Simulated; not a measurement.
BaGaHO$_{2}$ in space group P4/mmm (No. 123; Ba on 1d, Ga on 1a, O on 2f, H on 1b), a = 3.9758 Å, b = 3.9758 Å, c = 3.8471 Å, α = 90.00°, β = 90.00°, γ = 90.00°.

Relaxed with PBEsol. 

Q: HSE06 on this cell (PAW) gives a gap of 1.94 eV. What does PBEsol give?

A: 0.35 eV.

Cost on shared cores: the PBEsol run (SCF on a 7×7×7 mesh, then bands and DOS) around 29 core-seconds (rough), the HSE06 run (SCF on 4×4×4, then a few points) around 110 core-seconds (rough); the tasks are unlike.

The start of the workflow was typed in or built on a structure type; neither database checked (COD, Materials Project) lists it. Its standing as an ambient phase is unchecked. The cell was relaxed with PBEsol under the symmetry of its start; phonons show weakly imaginary modes. Spin–orbit coupling is left out wherever it is not named.

Potentials: the earlier of the program's two PAW sets. The files were generated under PBE; for other functionals the program regenerates the frozen cores, and for LDA and PBEsol the local potential too.

The program is a plane-wave DFT code.
